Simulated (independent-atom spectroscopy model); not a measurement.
# X-ray reflectivity of CeO₂ / SrTiO₃

Model calculation of the specular X-ray reflectivity by Parratt recursion with Névot-Croce roughness and Henke factors; no beam divergence or background; θ is the grazing angle of incidence, not 2θ. Photon energy 17479.3 eV; layers from the top.

```tsv
layer	density (g/cm³)	thickness (nm)	roughness of its top (nm)
CeO₂	6.69	4.1	0.55
SrTiO₃	5.12	substrate	0.19
```

(θ (°), log₁₀ R): (0.100, -0.03), (0.150, -0.42), (0.200, -1.20), (0.250, -1.66), (0.300, -2.06), (0.350, -2.46), (0.400, -2.87), (0.450, -3.30), (0.500, -3.70), (0.550, -3.93), (0.600, -4.00), (0.650, -4.04), (0.700, -4.12), (0.750, -4.26), (0.800, -4.48), (0.850, -4.78), (0.900, -5.19), (0.950, -5.79), (1.000, -6.64), (1.050, -6.30), (1.100, -5.94), (1.150, -5.82), (1.200, -5.84), (1.250, -5.95), (1.300, -6.14), (1.350, -6.41), (1.400, -6.73), (1.450, -7.04), (1.500, -7.13), (1.550, -7.07), (1.600, -7.01), (1.650, -7.01), (1.700, -7.05), (1.750, -7.14), (1.800, -7.25), (1.850, -7.36), (1.900, -7.47), (1.950, -7.56), (2.000, -7.63), (2.050, -7.69), (2.100, -7.75), (2.150, -7.81), (2.200, -7.88), (2.250, -7.96), (2.300, -8.03), (2.350, -8.11), (2.400, -8.18), (2.450, -8.25), (2.500, -8.32), (2.550, -8.40), (2.600, -8.47), (2.650, -8.54), (2.700, -8.61), (2.750, -8.69), (2.800, -8.76), (2.850, -8.83), (2.900, -8.90), (2.950, -8.98)

The reflectivity stays below one half from 0.15° on. Away from its ends the grid shows 2 minima deeper than 0.02 in log₁₀ R, and log₁₀ R is -9.0 at 2.95°.
